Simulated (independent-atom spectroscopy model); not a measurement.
X-ray reflectivity of CaF₂ / Si / GaN

Simulated: specular X-ray reflectivity by Parratt recursion with Névot-Croce roughness and Henke factors; no beam divergence or background; θ is the grazing angle of incidence, not 2θ. Photon energy 6930.3 eV; layers from the top.

```tsv
layer	density (g/cm³)	thickness (nm)	roughness of its top (nm)
CaF₂	2.91	25.4	0.59
Si	2.22	28.6	0.24
GaN	6.15	substrate	0.96
```

(θ (°), log₁₀ R): (0.070, -0.01), (0.090, -0.01), (0.110, -0.02), (0.130, -0.02), (0.150, -0.03), (0.170, -0.03), (0.190, -0.04), (0.210, -0.05), (0.230, -0.06), (0.250, -0.08), (0.270, -0.21), (0.290, -0.16), (0.310, -0.49), (0.330, -0.43), (0.350, -0.34), (0.370, -0.61), (0.390, -0.34), (0.410, -0.85), (0.430, -2.22), (0.450, -1.24), (0.470, -1.21), (0.490, -1.79), (0.510, -2.39), (0.530, -1.62), (0.550, -1.59), (0.570, -2.10), (0.590, -3.74), (0.610, -2.12), (0.630, -1.95), (0.650, -2.28), (0.670, -3.73), (0.690, -2.61), (0.710, -2.25), (0.730, -2.39), (0.750, -3.17), (0.770, -3.28), (0.790, -2.59), (0.810, -2.53), (0.830, -2.94), (0.850, -5.06)

The reflectivity stays below one half from 0.31° on. Away from its ends the grid shows 8 minima deeper than 0.02 in log₁₀ R, and log₁₀ R is -5.1 at 0.85°.
